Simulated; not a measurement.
NaH (rock salt, Fm-3m) under volume change, PBE in a plane-wave PAW code, scaled uniformly.

```csv
V (Å³/atom),E − E(relaxed) (meV/atom),P (GPa),gap on the k-mesh (eV)
12.834,9.6,2.61,3.94
13.257,(withheld),(withheld),(withheld)
13.680,1.0,0.75,3.83
14.103,0.0,0.00,3.78
14.526,0.9,-0.65,3.73
14.949,(withheld),(withheld),(withheld)
15.372,7.2,-1.71,3.64
```

Task: Some entries are withheld; supply them.

Result: 
- 13.257, E − E(relaxed) (meV/atom): 4.0
- 13.257, P (GPa): 1.61
- 13.257, gap on the k-mesh (eV): 3.89
- 14.949, E − E(relaxed) (meV/atom): 3.4
- 14.949, P (GPa): -1.22
- 14.949, gap on the k-mesh (eV): 3.68

Task: What does a third-order Birch–Murnaghan fit give for V₀, B₀ and B′?

Result: V₀ = 14.10 Å³/atom, B₀ = 23.2 GPa, B′ = 3.7.

Task: How does the gap respond to pressure near equilibrium?

Result: dE_g/d ln V ≈ -1.7 eV, so dE_g/dP = −(dE_g/d ln V)/B₀ ≈ 73 meV/GPa (for the gap sampled on this mesh).

Symmetry was held in the PBE relaxation.

Potentials: the later of the program's two PAW sets.
